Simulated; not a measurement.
A starting guess for C as flat γ-graphyne sheets (six-membered rings joined by C≡C links), stacked ABC:

```xyz
12
Lattice="3.4450 1.9890 3.4000 -3.4450 1.9890 3.4000 0.0000 -3.9779 3.4000" Properties=species:S:1:pos:R:3 pbc="T T T"
C     -2.7300     0.7506     3.4000
C     -2.0275    -0.4662     3.4000
C     -2.0150     1.9890     3.4000
C     -0.6100     1.9890     3.4000
C      0.7150    -2.7395     3.4000
C      1.4175    -1.5228     3.4000
C     -0.7150    -2.7395     3.4000
C     -1.4175    -1.5228     3.4000
C      2.0150     1.9890     3.4000
C      0.6100     1.9890     3.4000
C      2.7300     0.7506     3.4000
C      2.0275    -0.4662     3.4000
```

**Question.** What pressure and largest force component does DFT-r²SCAN+D4 with PAW potentials find here?

**Answer.** -4.0 GPa and 0.44 eV/Å.

**Question.** Cell and atoms are relaxed under the start's symmetry. What changes?

**Answer.** The volume shrinks by 2.5 % and the energy changes by -3 meV/atom; space group R-3m. Structure at the end of this first relaxation, on a coarse k-mesh:
```xyz
12
Lattice="3.4223 1.9759 3.3598 -3.4223 1.9759 3.3598 0.0000 -3.9517 3.3598" Properties=species:S:1:pos:R:3 pbc="T T T"
C     -2.7148     0.7505     3.3598
C     -2.0142    -0.4631     3.3598
C     -2.0074     1.9759     3.3598
C     -0.6060     1.9759     3.3598
C      0.7075    -2.7264     3.3598
C      1.4081    -1.5128     3.3598
C     -0.7075    -2.7264     3.3598
C     -1.4081    -1.5128     3.3598
C      2.0074     1.9759     3.3598
C      0.6060     1.9759     3.3598
C      2.7148     0.7505     3.3598
C      2.0142    -0.4631     3.3598
```

The starting cell is a made-up stacking of graphyne sheets, not rhombohedral graphite, which shares its space group. It is not the phase usual at ambient conditions (space group No. 194, 227). The r²SCAN+D4 relaxation kept the symmetry of its start; its stability against distortions is not shown here.

Potentials: the earlier of the program's two PAW sets. The files were generated under PBE; for other functionals the program regenerates the frozen cores, and for LDA and PBEsol the local potential too.
